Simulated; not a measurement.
Q: NbAs in space group I4_1md (No. 109; Nb on 4a, As on 4a) is relaxed with the unnamed program at the r²SCAN level (PAW). What lattice parameters of the conventional cell result?

A: a = 3.458 Å, c = 11.766 Å.

Q: Give the free coordinates with the occupied sites.

A: In one choice of origin and axes:

| atom | site | symmetry | x | y | z |
|---|---|---|---|---|---|
| Nb | 4a | 2mm. | 0.0000 | 0.0000 | 0.7491 |
| As | 4a | 2mm. | 0.0000 | 0.0000 | 0.1669 |

Q: Is it a metal or does it have a gap at this level?

A: No gap at this level.

The cell was relaxed with r²SCAN under the symmetry of its start. The run is not spin-polarised. A small band overlap can be real or an error of a semilocal functional. Spin–orbit coupling is left out wherever it is not named.

Potentials: the later of the program's two PAW sets.
